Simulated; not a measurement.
W (bcc (W type)), relaxed and computed with several functionals (plane waves, PAW). Much of their spread follows the volume that each gives.

| functional | V (Å³/atom) | B₀ by P(V) fit (GPa) |
|---|---|---|
| PBE | 16.14 | 304 |
| r²SCAN | 15.91 | 319 |
| PBEsol | 15.70 | ? |
| LDA | 15.42 | 335 |

Task: Fit a straight line to ln B₀ against ln V and predict the withheld value.

Result: Least squares on the 3 shown rows: ln B₀ = -2.04 × ln V + (11.399), with a scatter of 1 %. For PBEsol this gives 324. The run itself gave 324, within the scatter.

All cells were relaxed under the symmetry of their starts (and spin orders); stability against distortions was not tested throughout. Rows with no word on spin ran without spin polarisation. Scalar-relativistic: spin–orbit coupling is off unless named, which matters more the heavier the elements.

Potentials: the earlier of the program's two PAW sets. The files were generated under PBE; for other functionals the program regenerates the frozen cores, and for LDA and PBEsol the local potential too.

The program is a plane-wave DFT code.
